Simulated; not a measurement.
B2CO:
```xyz
4
Lattice="2.6447 0.0000 0.0000 0.0000 2.6447 0.0000 0.0000 0.0000 3.6511" Properties=species:S:1:pos:R:3 pbc="T T T"
B      0.0000     1.3224     0.8374
B      1.3224     0.0000     2.8137
C      0.0000     0.0000     0.0000
O      1.3224     1.3224     1.8255
```

Relaxed with PBEsol.

Problem. Give the optical modes at the zone centre with their infrared activity from DFPT, plane-wave PAW PBEsol.

Solution. Transverse frequencies, without the LO–TO term; a row sums one degenerate level.

| ω (cm⁻¹) | degeneracy | IR ((D/Å)²/amu) | activity | symmetry |
|---|---|---|---|---|
| 386 | 2 | 28.34 | IR | E |
| 618 | 2 | 0.18 | IR | E |
| 720 | 1 | 19.69 | IR | B2 |
| 1009 | 1 | 0.00 | IR-inactive | A1 |
| 1053 | 1 | 13.59 | IR | B2 |
| 1202 | 2 | 34.26 | IR | E |

Problem. How high does the top mode go among those that the LO–TO term moves?

Solution. 1332 cm⁻¹ for q along x, 1332 cm⁻¹ for q along y, 1200 cm⁻¹ for q along z.

Space group P-4m2. The start of the workflow was typed in or built on a structure type; neither database checked (COD, Materials Project) lists it. Its standing as an ambient phase is unchecked. The PBEsol relaxation kept the symmetry of its start; its stability against distortions is not shown here.

Potentials: the earlier of the program's two PAW sets. The files were generated under PBE; for other functionals the program regenerates the frozen cores, and for LDA and PBEsol the local potential too.
